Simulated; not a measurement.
**Two runs on TlOs**

The structure comes from a relaxation in the same program, started in the L11 type. Whether it is a known phase or the ground state wasn't checked. The listed cell was then made from it by scaling, straining or moving an atom.

First run: DFT, r2SCAN, PAW with the program's default frozen-core files, scalar-relativistic.

Command: `dft run input.yaml --threads 1 --pin off --max-ram 2048MiB --backend cpu --events-out ev --progress --plain --runs-dir out` The run took 23 s on 1 thread of Arm Neoverse V1, with other jobs on the host, peak memory 0.53 GiB.

```yaml
crystal:
  lattice:
    - [1.5218822827, -0.8786591456, 4.3471560815]
    - [0.0, 1.7573182912, 4.3471560815]
    - [-1.5218822827, -0.8786591456, 4.3471560815]
  atoms:
    - { symbol: Os, position: [0.0, 0.0, 0.0] }
    - { symbol: Tl, position: [0.5, 0.5, 0.5] }
kpoints:
  mp_grid: { grid: [12, 12, 12] }
scf:
  occupations: { method: fermi_dirac, width: 0.05 }
hamiltonian:
  xc: r2scan
  pseudopotentials: { kind: paw }
output:
  forces: true
  stress: true
  eigenvalues: true
  efg: { contact_densities: true }
  write_density: true
  write_potential: true
  elf: true
  volumetric_format: npy
```

Result: converged; pressure 6.00 GPa; 7 SCF iterations.

Spin polarisation is left out, and whether a magnetic state lies lower isn't shown here.

No spin–orbit coupling, which matters for the heavy atoms here.

The input is then changed:

```diff
@@ -8,7 +8,8 @@
     - { symbol: Tl, position: [0.5, 0.5, 0.5] }
 kpoints:
-  mp_grid: { grid: [12, 12, 12] }
+  mp_grid: { grid: [10, 10, 10] }
 scf:
   occupations: { method: fermi_dirac, width: 0.05 }
+  convergence: { dr2_threshold: 1.0e-09 }
 hamiltonian:
   xc: r2scan
@@ -19,7 +20,3 @@
   eigenvalues: true
   efg: { contact_densities: true }
-  write_density: true
-  write_potential: true
-  elf: true
-  volumetric_format: npy
```

Question: What does the second run give?

Answer: It converged; energy at zero smearing +1.8 meV/atom from the first run; pressure 5.90 GPa; 9 SCF iterations.
